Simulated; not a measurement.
An unnamed-code run. Input:

Unnamed-code input:
```yaml
crystal:
  lattice:
    - [0.0, 5.2999767228, 3.4727362584]
    - [5.2600909179, 0.0, 3.4727362584]
    - [5.2600909179, 5.2999767228, 0.0]
  atoms:
    - { symbol: K, position: [0.7531738165, 0.7531738165, 0.2468261835] }
    - { symbol: K, position: [0.0031738165, 0.0031738165, 0.4968261835] }
    - { symbol: H, position: [0.8394223363, 0.4011096717, 0.7309528434] }
    - { symbol: H, position: [0.4011096717, 0.8394223363, 0.0285151486] }
    - { symbol: H, position: [0.2214848514, 0.5190471566, 0.8488903283] }
    - { symbol: H, position: [0.5190471566, 0.2214848514, 0.4105776637] }
    - { symbol: P, position: [0.2336540997, 0.2336540997, 0.7663459003] }
    - { symbol: P, position: [0.4836540997, 0.4836540997, 0.0163459003] }
    - { symbol: O, position: [0.2178279157, 0.5186414156, 0.0500138365] }
    - { symbol: O, position: [0.5186414156, 0.2178279157, 0.2135168322] }
    - { symbol: O, position: [0.0364831678, 0.1999861635, 0.7313585844] }
    - { symbol: O, position: [0.1999861635, 0.0364831678, 0.0321720843] }
    - { symbol: O, position: [0.5405003092, 0.7025804352, 0.0273351425] }
    - { symbol: O, position: [0.7025804352, 0.5405003092, 0.7295841131] }
    - { symbol: O, position: [0.5204158869, 0.2226648575, 0.5474195648] }
    - { symbol: O, position: [0.2226648575, 0.5204158869, 0.7094996908] }
kpoints:
  mp_grid: { grid: [6, 6, 6] }
hamiltonian:
  xc: r2scan
  pseudopotentials: { paw: { folder: ./paw }, kind: paw }
scf:
  occupations: { method: gaussian, width: 0.01 }
relax:
  f_tol: 0.002
  max_steps: 60
  cell: { stress_tol: 0.015 }
output: { eigenvalues: true }
```

Output (shortened):

```
Relaxation: its limit of steps is 60 (relax.max_steps)
Pseudopotentials: kind: paw
Pseudopotential: K, paw, valence charge 9
Pseudopotential: H, paw, valence charge 1
Pseudopotential: P, paw, valence charge 5
Pseudopotential: O, paw, valence charge 6
Functional definition: r2SCAN
Crystal: 16 atoms, lattice volume = 193.628 Å³
Basis set: ecut = 500 eV, 4961 PW (Γ), exchange–correlation on 192×192×240 points (64 copies of the dense FFT grid, shifted against one another)
Bands: 56, of which v1, the nominal top of the filled ones, is band 40 counted from 1 (39 counted from 0)
Symmetry: 4 space group operations
Space group: Fdd2 (ITA 43), of the structure as read, at distance tolerance 5.8e-5 Å
k-points: 46 of 216 (time reversal used)
PAW frozen core: K, regenerated for the run's functional
PAW frozen core: P, regenerated for the run's functional
PAW frozen core: O, regenerated for the run's functional
Initial density: superposition of atomic densities (chi_scale 0.1, normalization cell, long waves kept (reshape's long-wave potential 0.04 eV rms))
Initial wavefunctions: pseudopotential atomic-orbital guess
Eigensolver: davidson
Functional: x = r2scan, c = r2scan; τ floored in thin density (d = 2e-4 eV/Å³)
all-band conjugate gradients solve this SCF's bands
SCF 1 converged in 9 iterations: F = -9226.374395 eV  dr2 = 2.21e-8
relax step   1: F+E_penalty+E_count = -9226.37439473 eV  Δ(F+E_penalty+E_count) = +0.000e0 eV  max|allowed force component| = 2.857e-3 eV/Å  Δτ_max = 0.0000 Å  P = +0.006 GPa  Ω = 193.628 Å³  (9 SCF iters, dr2 threshold 1.00e-7 eV, accepted)
density extrapolation: transplant  |δρ|_rms = 6.081e-2 e/Å³  SAD shift = 6.642e-4 e/Å³
Crystal: 16 atoms, lattice volume = 193.592 Å³
Initial density: handed on by an earlier stage of this run
Initial wavefunctions: those handed on with the density
SCF 2 converged in 6 iterations: F = -9226.374415 eV  dr2 = 1.23e-10
relax step   2: F+E_penalty+E_count = -9226.37441538 eV  Δ(F+E_penalty+E_count) = -2.066e-5 eV  max|allowed force component| = 3.249e-3 eV/Å  Δτ_max = 0.0007 Å  P = +0.004 GPa  Ω = 193.592 Å³  energy of the carried Pulay correction = +1.702e-5 eV  (6 SCF …
density extrapolation: transplant  |δρ|_rms = 6.081e-2 e/Å³  SAD shift = 3.486e-4 e/Å³
Crystal: 16 atoms, lattice volume = 193.584 Å³
SCF 3 converged in 5 iterations: F = -9226.374422 eV  dr2 = 6.45e-10
relax step   3: F+E_penalty+E_count = -9226.37442237 eV  Δ(F+E_penalty+E_count) = -6.991e-6 eV  max|allowed force component| = 2.356e-3 eV/Å  Δτ_max = 0.0002 Å  P = +0.001 GPa  Ω = 193.584 Å³  energy of the carried Pulay correction = +2.123e-5 eV  (5 SCF …
density extrapolation: transplant  |δρ|_rms = 6.081e-2 e/Å³  SAD shift = 4.286e-4 e/Å³
Crystal: 16 atoms, lattice volume = 193.589 Å³
SCF 4 converged in 6 iterations: F = -9226.374422 eV  dr2 = 3.68e-11
relax step   4: F+E_penalty+E_count = -9226.37442178 eV  Δ(F+E_penalty+E_count) = +5.918e-7 eV  max|allowed force component| = 1.517e-3 eV/Å  Δτ_max = 0.0003 Å  P = -0.002 GPa  Ω = 193.589 Å³  energy of the carried Pulay correction = +1.854e-5 eV  (6 SCF …
Crystal: 16 atoms, lattice volume = 193.589 Å³
Initial wavefunctions: pseudopotential atomic-orbital guess (no wavefunctions were taken with the density)
SCF 5 converged in 5 iterations: F = -9226.374403 eV  dr2 = 7.65e-12
relax step   5: F+E_penalty+E_count = -9226.37440254 eV  Δ(F+E_penalty+E_count) = +1.924e-5 eV  max|allowed force component| = 1.514e-3 eV/Å  Δτ_max = 0.0000 Å  P = -0.002 GPa  Ω = 193.589 Å³  stress off target by 5.96e-3 GPa  SCF on the basis re-selected at …
SCF converged after 5 iterations
Stability not checked: this state was not tested for a lower state beside it, because too few of the mixer's solves of this state at the end of the SCF gave a …
Free energy (F): -9226.374403 eV
Harris-Foulkes:  -9226.374403 eV  (|F-HF|=1.09e-11)
Internal energy: -9226.374403 eV  (E = F + TS)
E sigma→0 (E₀):  -9226.374403 eV
Fermi energy:    4.740689 eV
--- Per-component energies (eV) ---
  E_band       = -570.975351
  E_kinetic    = 2095.976259
  E_local      = -5147.663608  (includes V_loc(G=0)·N_el)
  E_nonlocal   = 499.412889
  E_hartree    = 1859.020971
  E_xc         = -1018.089019
  E_vxc        = -1392.970802  (∫ρ·V_xc dr)
  E_paw        = -4031.162491  (= ΣΔE_a)
  E_vpaw       = -432.693378  (= ΣTr[D̂ρ^β])
  E_aug_tail   = 0.002074  (compensation charges beyond the density's cutoff)
  E_vtau       = 88.919254  (kinetic-family band-sum trace: ∫τ·v_τ [+ j·A + Jᵃ·Aᵃ] dr)
  E_ewald      = -3483.041894
  E_core_change = -0.829584  (= ΣΔE_core)
  E_smearing   =  0.000000  (= −TS)
  E_closure    = 0.000000  (closes the sum)
  Σ components = -9226.374403   (vs F -9226.374403, Δ=0.00e0)
--- Forces (eV/Å), atoms counted from 1 ---
  atom   1  K      0.00000000     0.00000000    -0.00004997
  atom   2  K      0.00000000     0.00000000    -0.00004997
  atom   3  H      0.00081144    -0.00035581     0.00024497
  atom   4  H     -0.00081144     0.00035581     0.00024497
  atom   5  H     -0.00081144    -0.00035581     0.00024497
  atom   6  H      0.00081144     0.00035581     0.00024497
  atom   7  P      0.00000000     0.00000000    -0.00151490
  atom   8  P      0.00000000     0.00000000    -0.00151490
  atom   9  O     -0.00029525     0.00077502     0.00063559
  atom  10  O      0.00029525    -0.00077502     0.00063559
  atom  11  O      0.00029525     0.00077502     0.00063559
  atom  12  O     -0.00029525    -0.00077502     0.00063559
  atom  13  O      0.00112405    -0.00015681    -0.00010244
  atom  14  O     -0.00112405     0.00015681    -0.00010244
  atom  15  O     -0.00112405    -0.00015681    -0.00010244
  atom  16  O      0.00112405     0.00015681    -0.00010244
  max |Σ_I F_I| component: 1.73e-5 eV/Å
--- Stress (GPa, compression-positive) ---
       -0.002006       0.000000       0.000000
        0.000000      -0.005962       0.000000
        0.000000       0.000000       0.002733
  P = ⅓ Tr σ = -0.0017 GPa (-0.017 kbar)
  The stress holds the Pulay correction. Without it, at fixed plane waves, as pw.x and ABINIT print it: P = -0.0777 GPa
  The stress includes an estimate of the error left by incomplete SCF convergence (largest component 0.0000 GPa).
--- Band table (eV; the first three rows and the last of 46) ---
  k-point 0: bands = ["-26.2239", "-26.2039", "-19.9172", "-19.3320", "-18.0736", "-17.9573", "-17.3200", "-16.7673", "-16.5219", "-16.4064", "-9.0283", "-9.0234", "-8.9931", "-8.9409", "-8.9309", "-8.9020", "-7.3449", "-6.4087", "-5.4357", "-4.9896", …
  k-point 1: bands = ["-26.2228", "-26.2048", "-19.8957", "-19.3710", "-18.0648", "-17.9614", "-17.2884", "-16.7886", "-16.5132", "-16.4109", "-9.0325", "-9.0245", "-8.9906", "-8.9461", "-8.9306", "-8.9120", "-7.2869", "-6.4599", "-5.4333", "-5.0549", …
  k-point 2: bands = ["-26.2200", "-26.2071", "-19.8413", "-19.4590", "-18.0484", "-17.9697", "-17.2153", "-16.8416", "-16.4947", "-16.4207", "-9.0447", "-9.0242", "-8.9936", "-8.9535", "-8.9284", "-8.9260", "-7.1573", "-6.5770", "-5.4256", "-5.1393", …
  k-point 45: bands = ["-26.2135", "-26.2135", "-19.6526", "-19.6526", "-18.0366", "-18.0366", "-17.0138", "-17.0138", "-16.4490", "-16.4490", "-9.0336", "-9.0336", "-8.9475", "-8.9475", "-8.9176", "-8.9176", "-6.9297", "-6.9297", "-5.2087", "-5.2087", …
  band table: 56 of 56 bands, residual norms ≤ 1.0e-3 eV
--- Relaxed structure (4 steps of the walk, 4 accepted, 1 SCFs on fresh bases) ---
  F+E_penalty+E_count = -9226.37440254 eV   max|allowed force component| = 1.514e-3 eV/Å   (the final SCF, on the basis selected at the relaxed cell)
to start a new deck from the relaxed geometry:
  cell:  # Å, volume = 193.5893 Å³
    - [0.0, 5.3006165819902265, 3.4725208209713174]
    - [5.2587196391454025, 0.0, 3.4725208209713174]
    - [5.2587196391454025, 5.3006165819902265, 0.0]
  atoms:
    - { symbol: K, position: [0.7531274842582322, 0.7531274842582322, 0.24687251574176783] }
    - { symbol: K, position: [0.003127484258232163, 0.003127484258232163, 0.49687251574176783] }
    - { symbol: H, position: [0.8394448703587135, 0.4010953034098089, 0.7308739846680115] }
    - { symbol: H, position: [0.4010953034098088, 0.8394448703587136, 0.028585841563466108] }
    - { symbol: H, position: [0.22141415843653367, 0.5191260153319888, 0.8489046965901912] }
    - { symbol: H, position: [0.5191260153319888, 0.22141415843653373, 0.4105551296412864] }
    - { symbol: P, position: [0.23365447792545915, 0.23365447792545915, 0.7663455220745409] }
    - { symbol: P, position: [0.4836544779254591, 0.4836544779254591, 0.016345522074540875] }
    - { symbol: O, position: [0.21781831208836305, 0.5187479522239009, 0.050021627028143334] }
    - { symbol: O, position: [0.5187479522239008, 0.21781831208836314, 0.21341210865959281] }
    - { symbol: O, position: [0.03658789134040702, 0.1999783729718569, 0.7312520477760993] }
    - { symbol: O, position: [0.19997837297185672, 0.036587891340407186, 0.03218168791163689] }
    - { symbol: O, position: [0.5404720495241548, 0.7025495501113674, 0.027444001777535476] }
    - { symbol: O, position: [0.7025495501113674, 0.5404720495241548, 0.7295343985869425] }
    - { symbol: O, position: [0.5204656014130575, 0.22255599822246463, 0.5474504498886326] }
    - { symbol: O, position: [0.22255599822246436, 0.5204656014130578, 0.7095279504758452] }
```

Cost: around 6 core-minutes (rough) on shared cores.

The workflow started from a Materials Project entry (that database holds measured and hypothetical structures alike); the Crystallography Open Database files this formula in space group No. 43, but the cells were not matched. Its standing as an ambient phase is unchecked. Symmetry was held in the r²SCAN relaxation; whether a distortion lowers the energy is not shown.

Potentials: the earlier of the program's two PAW sets. The files were generated under PBE; for other functionals the program regenerates the frozen cores, and for LDA and PBEsol the local potential too.

The unnamed code is a plane-wave DFT program.
